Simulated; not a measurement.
LuAgO2:
```yaml
crystal:
  lattice:
    - [1.69959, 0.98126, 6.23416]
    - [-1.69959, 0.98126, 6.23416]
    - [0.00000, -1.96251, 6.23416]
  atoms:
    - { symbol: Lu, position: [0.50000, 0.50000, 0.50000] }
    - { symbol: Ag, position: [0.00000, 0.00000, 0.00000] }
    - { symbol: O, position: [0.88943, 0.88943, 0.88943] }
    - { symbol: O, position: [0.11057, 0.11057, 0.11057] }
```

Relaxed with r²SCAN. Special points in fractions of this cell's reciprocal vectors: Γ (0.000, 0.000, 0.000); T (0.500, 0.500, 0.500); H2 (0.817, 0.183, 0.500); H0 (0.500, -0.183, 0.183); L (0.500, 0.000, 0.000); S0 (0.342, -0.342, 0.000); S2 (0.658, 0.000, 0.342); F (0.500, 0.000, 0.500).

### Question
List the band energies nearest the valence-band maximum at these points for plane-wave PAW r²SCAN.

### Answer
In eV from the valence-band maximum; about four levels below and three above (degenerate sets whole), none deeper than 8.9 eV; points with the same levels are listed once.

| k | below | above |
|---|---|---|
| Γ | -1.81 -1.81 -1.30 -0.79 -0.79 | 2.48 6.67 6.67 |
| T | -2.12 -1.81 -0.23 -0.23 | 4.02 4.54 6.61 6.61 |
| H2 | -1.95 -1.52 -0.82 -0.14 | 5.27 5.57 6.66 |
| L | -2.12 -0.91 -0.69 0.00 | 3.49 5.52 6.38 |
| S0 | -1.89 -1.54 -0.81 -0.14 | 5.17 5.72 6.69 |
| F | -1.49 -1.39 -1.32 -0.31 | 3.98 5.49 6.33 |

Space group R-3m. The first step of the workflow began from a Materials Project structure, measured or hypothetical; the Crystallography Open Database copy checked does not list it. Its standing as an ambient phase is unchecked. Symmetry was held in the r²SCAN relaxation; its stability against distortions is not shown here. No spin polarisation was allowed. Scalar-relativistic: spin–orbit coupling is off unless named, which matters more the heavier the elements.

Potentials: the later of the program's two PAW sets.
